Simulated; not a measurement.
Hypothetical ZnCu2GeS4 (kesterite type, space group I-4). The slice is one period of a (001) plane (indices of the conventional cell) through atoms, with edges u (5.36 Å) and v (5.36 Å, at 90° to u); positions are given as fractions (u, v). Atoms: Cu at (0.00, 0.00); Ge at (0.50, 0.50).

Method: PBE (plane waves to 420 eV, PAW, scalar-relativistic). k mesh 9×9×9. These are valence fields of a PAW run, semicore shells included where kept as valence: close to a nucleus they are smooth pseudo fields. ZnCu2GeS4 is run without spin polarisation. ZnCu2GeS4 was placed on the kesterite prototype; in this space group it isn't among the measured cells at hand, so it is a hypothetical phase, unless it forms under other conditions. ZnCu2GeS4 was relaxed with its symmetry unable to fall.

```
| **.             -@*|
|.@@:             -@*|
| --.             .:.|
|                    |
|                    |
|                    |
|                    |
|                    |
|                    |
|                    |
|                    |
|                    |
|                    |
|                    |
|                    |
|                    |
| .:.             .--|
|.*@-             :@@|
| *@-             .**|
|  .               . |
```
Scale: ten equal steps from 0.000 (start of ' ') to 0.070 (end of '@'), in the order ' .:-=+*#%@'. Values: density of the highest valence band (whole band, smooth part) in e/Å³. The map has 20 points along u (one character each, u = 0 at the left) and 20 along v (v = 0 in the bottom row). 

### Question
Around which element is the density of the highest valence band (whole band, smooth part) largest on this plane?

### Answer
Cu. Mean over a disc round each atom, of radius 0.45 times the shortest bond: Cu 0.029, Ge 0.003 e/Å³.
